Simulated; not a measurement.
Input file for the program:

Input:
```yaml
crystal:
  lattice:
    - [3.3191173427, 0.0, 0.0]
    - [-1.6595586713, 2.8744399369, 0.0]
    - [0.0, 0.0, 38.0]
  periodic: [true, true, false]
  atoms:
    - { symbol: S, position: [0.3333333333, 0.6666666667, 0.4231003579] }
    - { symbol: Sc, position: [0.6666666667, 0.3333333333, 0.4665403264] }
    - { symbol: N, position: [0.0, 0.0, 0.5] }
    - { symbol: Sc, position: [0.3333333333, 0.6666666667, 0.5334596736] }
    - { symbol: S, position: [0.6666666667, 0.3333333333, 0.5768996421] }
kpoints:
  mp_grid: { grid: [24, 24, 1] }
hamiltonian:
  xc: r2scan
  dispersion: d4
  pseudopotentials: { kind: paw }
scf:
  occupations: { method: gaussian, width: 0.05 }
relax:
  f_tol: 0.002
  max_steps: 80
  cell: { stress_2d_tol: 0.01 }
output:
  eigenvalues: true
```

Output (shortened):

```
Pseudopotential: S, paw, valence charge 6
Pseudopotential: Sc, paw, valence charge 11
Pseudopotential: N, paw, valence charge 5
Functional definition: r2SCAN
Crystal: 5 atoms, lattice volume = 362.543 Å³
Basis set: ecut = 500 eV, 9079 PW (Γ), exchange–correlation on 100×100×1152 points (64 copies of the dense FFT grid, shifted against one another)
Bands: 25, of which v1, the nominal top of the filled ones, is band 20 counted from 1 (19 counted from 0)
Symmetry: 12 space group operations
Space group: P-3m1 (ITA 164), of the structure as read, at distance tolerance 7.1e-5 Å
k-points: 61 of 576
SCF 1 converged in 8 iterations: F = -6486.025279 eV  dr2 = 7.90e-9
relax step   1: F+E_penalty+E_count = -6486.02527853 eV  Δ(F+E_penalty+E_count) = +0.000e0 eV  max|allowed force component| = 1.077e-2 eV/Å  Δτ_max = 0.0000 Å  P = +0.074 N/m  Ω = 362.543 Å³  fix = [c, alpha, beta]  reactions: c +0.000 N/m  (8 SCF iters, dr2 …
Crystal: 5 atoms, lattice volume = 363.338 Å³
Basis set: ecut = 500 eV, 9091 PW (Γ), exchange–correlation on 100×100×1152 points (64 copies of the dense FFT grid, shifted against one another)
SCF 2 converged in 7 iterations: F = -6486.025117 eV  dr2 = 3.35e-9
relax step   2: F+E_penalty+E_count = -6486.02511667 eV  Δ(F+E_penalty+E_count) = +1.619e-4 eV  max|allowed force component| = 4.081e-2 eV/Å  Δτ_max = 0.0076 Å  P = -0.039 N/m  Ω = 363.338 Å³  energy of the carried Pulay correction = -6.536e-5 eV  fix = [c, …
Crystal: 5 atoms, lattice volume = 362.890 Å³
SCF 3 converged in 10 iterations: F = -6486.025314 eV  dr2 = 7.51e-13
relax step   3: F+E_penalty+E_count = -6486.02531375 eV  Δ(F+E_penalty+E_count) = -3.522e-5 eV  max|allowed force component| = 6.021e-3 eV/Å  Δτ_max = 0.0032 Å  P = +0.028 N/m  Ω = 362.890 Å³  energy of the carried Pulay correction = -2.852e-5 eV  fix = [c, …
Crystal: 5 atoms, lattice volume = 363.041 Å³
SCF 4 converged in 5 iterations: F = -6486.025304 eV  dr2 = 7.48e-10
relax step   4: F+E_penalty+E_count = -6486.02530401 eV  Δ(F+E_penalty+E_count) = +9.739e-6 eV  max|allowed force component| = 3.525e-3 eV/Å  Δτ_max = 0.0003 Å  P = -0.022 N/m  Ω = 363.041 Å³  energy of the carried Pulay correction = -4.097e-5 eV  fix = [c, …
Crystal: 5 atoms, lattice volume = 363.001 Å³
SCF 5 converged in 5 iterations: F = -6486.025309 eV  dr2 = 1.01e-10
relax step   5: F+E_penalty+E_count = -6486.02530899 eV  Δ(F+E_penalty+E_count) = -4.978e-6 eV  max|allowed force component| = 1.002e-3 eV/Å  Δτ_max = 0.0003 Å  P = +0.002 N/m  Ω = 363.001 Å³  energy of the carried Pulay correction = -3.766e-5 eV  fix = [c, …
Crystal: 5 atoms, lattice volume = 363.001 Å³
SCF 6 converged in 6 iterations: F = -6486.025346 eV  dr2 = 2.82e-13
relax step   6: F+E_penalty+E_count = -6486.02534622 eV  Δ(F+E_penalty+E_count) = -3.723e-5 eV  max|allowed force component| = 1.004e-3 eV/Å  Δτ_max = 0.0000 Å  P = +0.002 N/m  Ω = 363.001 Å³  fix = [c, alpha, beta]  reactions: c +0.000 N/m  stress off target …
SCF converged after 6 iterations
Free energy (F): -6486.025346 eV
Harris-Foulkes:  -6486.025346 eV  (|F-HF|=9.69e-10)
Internal energy: -6486.022476 eV  (E = F + TS)
E sigma→0 (E₀):  -6486.023911 eV
Entropy (-TS):   -0.002870 eV (-0.574 meV/atom)
Fermi energy:    -7.166200 eV
--- Per-component energies (eV) ---
  E_band       = -927.044306
  E_kinetic    = 868.873877
  E_local      = -106565.854163  (includes V_loc(G=0)·N_el)
  E_nonlocal   = 259.796605
  E_hartree    = 52654.268941
  E_xc         = -447.000741
  E_vxc        = -561.822176  (∫ρ·V_xc dr)
  E_paw        = -3273.718565  (= ΣΔE_a)
  E_vpaw       = -269.383702  (= ΣTr[D̂ρ^β])
  E_aug_tail   = 0.000031  (compensation charges beyond the density's cutoff)
  E_vtau       = 32.807405  (kinetic-family band-sum trace: ∫τ·v_τ [+ j·A + Jᵃ·Aᵃ] dr)
  E_ewald      = 50018.817483
  E_disp       = -0.479864  (pairwise vdW)
  E_core_change = -0.726082  (= ΣΔE_core)
  E_smearing   = -0.002870  (= −TS)
  E_closure    =  0.000000  (closes the sum)
  Σ components = -6486.025346   (vs F -6486.025346, Δ=0.00e0)
--- Forces (eV/Å), atoms counted from 1 ---
  atom   1  S      0.00000000     0.00000000    -0.00068986
  atom   2  Sc     0.00000000     0.00000000     0.00100400
  atom   3  N      0.00000000     0.00000000     0.00000000
  atom   4  Sc     0.00000000     0.00000000    -0.00100400
  atom   5  S      0.00000000     0.00000000     0.00068986
  max |Σ_I F_I| component: 9.25e-18 eV/Å
--- 2D stress c σ (N/m, compression-positive) ---
        0.002094       0.000000       0.000000
        0.000000       0.002094       0.000000
        0.000000       0.000000       0.000000
  P = ½ c Tr σ = 0.0021 N/m
--- Band table (eV; the first three rows and the last of 61) ---
  k-point 0: bands = ["-57.5985", "-57.5536", "-35.4472", "-35.1449", "-35.1163", "-35.1163", "-35.0848", "-35.0848", "-21.3613", "-19.6815", "-19.4337", "-11.3491", "-9.4897", "-9.4159", "-9.4159", "-7.8766", "-6.8886", "-6.8886", "-6.1541", "-6.1541", …
  k-point 1: bands = ["-57.5977", "-57.5532", "-35.4452", "-35.1498", "-35.1182", "-35.1171", "-35.0899", "-35.0853", "-21.3468", "-19.6646", "-19.4253", "-11.3213", "-9.6683", "-9.4127", "-9.2397", "-7.9405", "-6.9155", "-6.9004", "-6.3021", "-6.2079", …
  k-point 2: bands = ["-57.5954", "-57.5519", "-35.4392", "-35.1650", "-35.1237", "-35.1190", "-35.1042", "-35.0868", "-21.3046", "-19.6146", "-19.3998", "-11.2393", "-9.8723", "-9.4041", "-9.0448", "-8.1162", "-7.0014", "-6.9366", "-6.6858", "-6.3461", …
  k-point 60: bands = ["-57.5354", "-57.5354", "-35.3988", "-35.3634", "-35.3634", "-35.2593", "-35.1594", "-35.1594", "-20.6476", "-18.3207", "-18.3207", "-10.5959", "-10.5959", "-10.1966", "-10.0485", "-9.2802", "-9.2588", "-9.2588", "-8.5629", "-8.5629", …
--- Relaxed structure (5 steps of the walk, 4 accepted, 1 SCFs on fresh bases) ---
  F+E_penalty+E_count = -6486.02534622 eV   max|allowed force component| = 1.004e-3 eV/Å   (the final SCF, on the basis selected at the relaxed cell)
  cell:  # Å, volume = 363.0010 Å³
    - [3.321213374405523, -2.8885790609497022e-11, 4.755302896813174e-82]
    - [-1.6606066871777458, 2.8762551536382635, -9.510125762975579e-82]
    - [5.4442639840447095e-81, -9.429107231454496e-81, 38.0]
  atoms:
    - { symbol: S, position: [0.3333333333333333, 0.6666666666666666, 0.4231893318073808] }
    - { symbol: Sc, position: [0.6666666666666665, 0.33333333333333337, 0.4665688918418977] }
    - { symbol: N, position: [0.0, 0.0, 0.5] }
    - { symbol: Sc, position: [0.3333333333333333, 0.6666666666666666, 0.5334311081581022] }
    - { symbol: S, position: [0.6666666666666665, 0.33333333333333337, 0.5768106681926192] }
```

Cost: around 10 core-minutes (rough) on shared cores.

The layer was typed in or built on a layer type; whether it exists free-standing was not checked. The cell was relaxed with r²SCAN+D4 under the symmetry of its start; whether a distortion lowers the energy is not shown. No spin polarisation was allowed.

Potentials: the later of the program's two PAW sets.

The program is a plane-wave DFT code.
